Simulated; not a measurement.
Unnamed-code input:

Unnamed-code input:
```yaml
crystal:
  lattice:
    - [5.333278446, 0.0, 0.0]
    - [0.0, 3.4313593797, 0.0]
    - [0.0, 0.0, 5.7284207213]
  atoms:
    - { symbol: Ni, position: [0.5070783285, 0.25, 0.6884948333] }
    - { symbol: Ni, position: [0.4929216715, 0.75, 0.3115051667] }
    - { symbol: Ni, position: [0.9929216715, 0.75, 0.1884948333] }
    - { symbol: Ni, position: [0.0070783285, 0.25, 0.8115051667] }
    - { symbol: Ge, position: [0.6885256404, 0.25, 0.0880813766] }
    - { symbol: Ge, position: [0.3114743596, 0.75, 0.9119186234] }
    - { symbol: Ge, position: [0.8114743596, 0.75, 0.5880813766] }
    - { symbol: Ge, position: [0.1885256404, 0.25, 0.4119186234] }
kpoints:
  mp_grid: { grid: [8, 12, 7] }
basis: { xc_grid: 2 }
hamiltonian:
  xc: pbesol
  pseudopotentials: { paw: { folder: ./paw }, kind: paw }
scf:
  occupations: { method: gaussian, width: 0.05 }
relax:
  f_tol: 0.002
  max_steps: 60
  cell: { stress_tol: 0.015 }
output: { eigenvalues: true }
```

Output (shortened):

```
Relaxation: its limit of steps is 60 (relax.max_steps)
Pseudopotentials: kind: paw
Pseudopotential: Ni, paw, valence charge 18
Pseudopotential: Ge, paw, valence charge 14
Functional definition: PBEsol
Crystal: 8 atoms, lattice volume = 104.832 Å³
Basis set: ecut = 420 eV, 2053 PW (Γ), exchange–correlation on 72×48×80 points (8 copies of the dense FFT grid, shifted against one another)
Bands: 77, of which v1, the nominal top of the filled ones, is band 64 counted from 1 (63 counted from 0)
Symmetry: 8 space group operations
Space group: Pnma (ITA 62), of the structure as read, at distance tolerance 4.7e-5 Å
k-points: 140 of 672
PAW frozen core: Ni, regenerated for the run's functional, and the local potential with it
PAW frozen core: Ge, regenerated for the run's functional, and the local potential with it
Initial density: superposition of atomic densities (chi_scale 0.1, normalization cell, long waves kept (reshape's long-wave potential 0.00 eV rms))
Initial wavefunctions: pseudopotential atomic-orbital guess
Eigensolver: davidson
Functional: x = pbesol(κ = 0.804, μ = 0.12345679012345678), c = pbesol(β = 0.046)
all-band conjugate gradients solve this SCF's bands
SCF 1 converged in 10 iterations: F = -40236.904023 eV  dr2 = 4.50e-8
relax step   1: F+E_penalty+E_count = -40236.90402273 eV  Δ(F+E_penalty+E_count) = +0.000e0 eV  max|allowed force component| = 1.090e-2 eV/Å  Δτ_max = 0.0000 Å  P = -0.004 GPa  Ω = 104.832 Å³  (10 SCF iters, dr2 threshold 1.00e-7 eV, accepted)
density extrapolation: transplant  |δρ|_rms = 3.551e-2 e/Å³  SAD shift = 1.832e-2 e/Å³
Crystal: 8 atoms, lattice volume = 104.842 Å³
Basis set: ecut = 420 eV, 2045 PW (Γ), exchange–correlation on 72×48×80 points (8 copies of the dense FFT grid, shifted against one another)
Initial density: handed on by an earlier stage of this run
Initial wavefunctions: those handed on with the density
SCF 2 converged in 6 iterations: F = -40236.904624 eV  dr2 = 9.93e-10
relax step   2: F+E_penalty+E_count = -40236.90462420 eV  Δ(F+E_penalty+E_count) = -6.015e-4 eV  max|allowed force component| = 1.071e-2 eV/Å  Δτ_max = 0.0021 Å  P = -0.016 GPa  Ω = 104.842 Å³  energy of the carried Pulay correction = -4.640e-6 eV  (6 SCF …
density extrapolation: transplant  |δρ|_rms = 3.552e-2 e/Å³  SAD shift = 8.616e-2 e/Å³
Crystal: 8 atoms, lattice volume = 104.883 Å³
SCF 3 converged in 6 iterations: F = -40236.906006 eV  dr2 = 4.70e-8
relax step   3: F+E_penalty+E_count = -40236.90600560 eV  Δ(F+E_penalty+E_count) = -1.381e-3 eV  max|allowed force component| = 5.137e-3 eV/Å  Δτ_max = 0.0084 Å  P = -0.046 GPa  Ω = 104.883 Å³  energy of the carried Pulay correction = -2.424e-5 eV  (6 SCF …
density extrapolation: transplant  |δρ|_rms = 3.555e-2 e/Å³  SAD shift = 2.581e-2 e/Å³
Crystal: 8 atoms, lattice volume = 104.817 Å³
Basis set: ecut = 420 eV, 2049 PW (Γ), exchange–correlation on 72×48×80 points (8 copies of the dense FFT grid, shifted against one another)
SCF 4 converged in 6 iterations: F = -40236.906086 eV  dr2 = 5.11e-9
relax step   4: F+E_penalty+E_count = -40236.90608636 eV  Δ(F+E_penalty+E_count) = -8.077e-5 eV  max|allowed force component| = 4.438e-3 eV/Å  Δτ_max = 0.0026 Å  P = +0.015 GPa  Ω = 104.817 Å³  energy of the carried Pulay correction = +7.225e-6 eV  (6 SCF …
density extrapolation: transplant  |δρ|_rms = 3.557e-2 e/Å³  SAD shift = 1.306e-2 e/Å³
Crystal: 8 atoms, lattice volume = 104.829 Å³
SCF 5 converged in 6 iterations: F = -40236.906084 eV  dr2 = 1.97e-9
relax step   5: F+E_penalty+E_count = -40236.90608401 eV  Δ(F+E_penalty+E_count) = +2.350e-6 eV  max|allowed force component| = 6.757e-3 eV/Å  Δτ_max = 0.0011 Å  P = +0.014 GPa  Ω = 104.829 Å³  energy of the carried Pulay correction = +1.723e-6 eV  (6 SCF …
density extrapolation: transplant  |δρ|_rms = 3.556e-2 e/Å³  SAD shift = 6.831e-3 e/Å³
Crystal: 8 atoms, lattice volume = 104.832 Å³
SCF 6 converged in 6 iterations: F = -40236.906095 eV  dr2 = 2.37e-10
relax step   6: F+E_penalty+E_count = -40236.90609479 eV  Δ(F+E_penalty+E_count) = -1.078e-5 eV  max|allowed force component| = 5.067e-4 eV/Å  Δτ_max = 0.0006 Å  P = +0.002 GPa  Ω = 104.832 Å³  energy of the carried Pulay correction = +2.810e-7 eV  (6 SCF …
Crystal: 8 atoms, lattice volume = 104.832 Å³
Initial wavefunctions: pseudopotential atomic-orbital guess (no wavefunctions were taken with the density)
SCF 7 converged in 11 iterations: F = -40236.906112 eV  dr2 = 3.66e-17
relax step   7: F+E_penalty+E_count = -40236.90611199 eV  Δ(F+E_penalty+E_count) = -1.719e-5 eV  max|allowed force component| = 5.100e-4 eV/Å  Δτ_max = 0.0000 Å  P = +0.002 GPa  Ω = 104.832 Å³  stress off target by 8.03e-3 GPa  SCF on the basis re-selected at …
SCF converged after 11 iterations
Stability not checked: this state was not tested for a lower state beside it, because too few of the mixer's solves of this state at the end of the SCF gave a …
Free energy (F): -40236.906112 eV
Harris-Foulkes:  -40236.906112 eV  (|F-HF|=1.46e-11)
Internal energy: -40236.902799 eV  (E = F + TS)
E sigma→0 (E₀):  -40236.904455 eV
Entropy (-TS):   -0.003313 eV (-0.414 meV/atom)
Fermi energy:    15.698749 eV
--- Per-component energies (eV) ---
  E_band       = -1548.680154
  E_kinetic    = 1748.505115
  E_local      = -19534.336235  (includes V_loc(G=0)·N_el)
  E_nonlocal   = 416.157834
  E_hartree    = 10117.766173
  E_xc         = -739.980016
  E_vxc        = -851.403678  (∫ρ·V_xc dr)
  E_paw        = -14382.833285  (= ΣΔE_a)
  E_vpaw       = -3563.139425  (= ΣTr[D̂ρ^β])
  E_aug_tail   = 0.003889  (compensation charges beyond the density's cutoff)
  E_ewald      = -17866.647180
  E_core_change = 4.460908  (= ΣΔE_core)
  E_smearing   = -0.003313  (= −TS)
  E_closure    = 0.000000  (closes the sum)
  Σ components = -40236.906112   (vs F -40236.906112, Δ=0.00e0)
--- Forces (eV/Å), atoms counted from 1 ---
  atom   1  Ni    -0.00051002     0.00000000    -0.00000936
  atom   2  Ni     0.00051002     0.00000000     0.00000936
  atom   3  Ni     0.00051002     0.00000000    -0.00000936
  atom   4  Ni    -0.00051002     0.00000000     0.00000936
  atom   5  Ge     0.00043517     0.00000000    -0.00016763
  atom   6  Ge    -0.00043517     0.00000000     0.00016763
  atom   7  Ge    -0.00043517     0.00000000    -0.00016763
  atom   8  Ge     0.00043517     0.00000000     0.00016763
  max |Σ_I F_I| component: 8.67e-18 eV/Å
--- Stress (GPa, compression-positive) ---
        0.000632       0.000000       0.000000
        0.000000       0.008031       0.000000
        0.000000       0.000000      -0.001524
  P = ⅓ Tr σ = 0.0024 GPa (0.024 kbar)
  The stress holds the Pulay correction. Without it, at fixed plane waves, as pw.x and ABINIT print it: P = -0.0736 GPa
  The stress includes an estimate of the error left by incomplete SCF convergence (largest component 0.0000 GPa).
--- Band table (eV; the first three rows and the last of 140) ---
  k-point 0: bands = ["-87.6087", "-87.6061", "-87.6054", "-87.6028", "-48.2020", "-48.1942", "-48.1934", "-48.1758", "-48.1696", "-48.1649", "-48.1610", "-48.1602", "-48.1530", "-48.1492", "-48.1377", "-48.1371", "-9.0128", "-8.9976", "-8.9927", "-8.9878", …
  k-point 1: bands = ["-87.6086", "-87.6065", "-87.6051", "-87.6029", "-48.2018", "-48.1959", "-48.1914", "-48.1771", "-48.1685", "-48.1647", "-48.1612", "-48.1605", "-48.1528", "-48.1493", "-48.1377", "-48.1372", "-9.0120", "-8.9984", "-8.9924", "-8.9879", …
  k-point 2: bands = ["-87.6084", "-87.6071", "-87.6045", "-87.6031", "-48.2012", "-48.1977", "-48.1887", "-48.1798", "-48.1664", "-48.1643", "-48.1619", "-48.1613", "-48.1521", "-48.1498", "-48.1376", "-48.1373", "-9.0099", "-9.0005", "-8.9915", "-8.9882", …
  k-point 139: bands = ["-87.6056", "-87.6056", "-87.6056", "-87.6056", "-48.1913", "-48.1913", "-48.1913", "-48.1913", "-48.1600", "-48.1600", "-48.1600", "-48.1600", "-48.1500", "-48.1500", "-48.1500", "-48.1500", "-8.9948", "-8.9948", "-8.9948", "-8.9948", …
  band table: 77 of 77 bands, residual norms ≤ 1.0e-3 eV
--- Relaxed structure (6 steps of the walk, 6 accepted, 1 SCFs on fresh bases) ---
  F+E_penalty+E_count = -40236.90611199 eV   max|allowed force component| = 5.100e-4 eV/Å   (the final SCF, on the basis selected at the relaxed cell)
to start a new deck from the relaxed geometry:
  cell:  # Å, volume = 104.8318 Å³
    - [5.284217597510375, 0.0, 0.0]
    - [0.0, 3.4679481952517084, 1.7701838751838208e-18]
    - [0.0, 2.955201384939368e-18, 5.720574361792228]
  atoms:
    - { symbol: Ni, position: [0.5073299771815949, 0.25000000000000006, 0.6893297335736096] }
    - { symbol: Ni, position: [0.49267002281840494, 0.7500000000000001, 0.31067026642639056] }
    - { symbol: Ni, position: [0.992670022818405, 0.7500000000000001, 0.18932973357360947] }
    - { symbol: Ni, position: [0.007329977181594921, 0.25000000000000006, 0.8106702664263906] }
    - { symbol: Ge, position: [0.6886644579924778, 0.25000000000000006, 0.09021350872383307] }
    - { symbol: Ge, position: [0.3113355420075221, 0.7500000000000001, 0.9097864912761671] }
    - { symbol: Ge, position: [0.8113355420075222, 0.7500000000000001, 0.5902135087238332] }
    - { symbol: Ge, position: [0.1886644579924778, 0.25000000000000006, 0.40978649127616706] }
```

Cost: very roughly 2.8 core-minutes on shared cores.

Symmetry was held in the PBEsol relaxation. No spin polarisation was allowed. Scalar-relativistic: spin–orbit coupling is off unless named, which matters more the heavier the elements.

Potentials: the earlier of the program's two PAW sets. The files were generated under PBE; for other functionals the program regenerates the frozen cores, and for LDA and PBEsol the local potential too.

The unnamed code is a plane-wave DFT program.
